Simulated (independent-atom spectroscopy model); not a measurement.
## MgH₁₂Cl₂O₆: photoelectron survey

Material: MgH₁₂Cl₂O₆, density 1.562 g/cm³ (from a DFT-relaxed cell). Simulated without chemical shifts from Dirac-Slater cross sections, dipole angular factors and TPP-2M paths; analyser transmission is flat. The TPP-2M gap parameter is set to 0, which shortens the paths if the solid is an insulator. Listed are full shells bound by more than 14 eV, with kinetic energy above 150 eV and area above 1 % of the strongest (a doublet is listed only if both partners pass the cuts on binding and kinetic energy, and then whole if its stronger partner passes 1 %); Auger lines and the 2s levels of N, O and F are left out, and shallow levels are bands in real solids.

Input settings:

```yaml
task: "xps"
elements: ["Mg", "H", "Cl", "O"]
counts: [1, 12, 2, 6]
density: 1.562   # g/cm^3
photon_energy: 1486.7   # eV
source_analyser_angle: 45   # deg
valence_electrons: 64
tpp_gap_parameter: 0.0   # eV
```

Conditions: photon energy 1486.7 eV, 45° between source and analyser.

```tsv
binding energy (eV)	assignment	relative intensity
18.0	Cl 3s	2.9
49.3	Mg 2p	3.1
88.6	Mg 2s	4.5
200.0	Cl 2p3/2	24.5
202.0	Cl 2p1/2	12.6
270.0	Cl 2s	23.6
532.0	O 1s	100.0
1303.0	Mg 1s	20.9
```

Question: How do the shares of the listed intensity compare with the atomic fractions?

Answer: O: 52.1 % of the intensity, 28.6 % of the atoms; Cl: 33.1 % of the intensity, 9.5 % of the atoms; Mg: 14.8 % of the intensity, 4.8 % of the atoms. Subshell cross sections and mean free paths differ from peak to peak. No peak is listed for H (not excited, outside the range or under the cut).
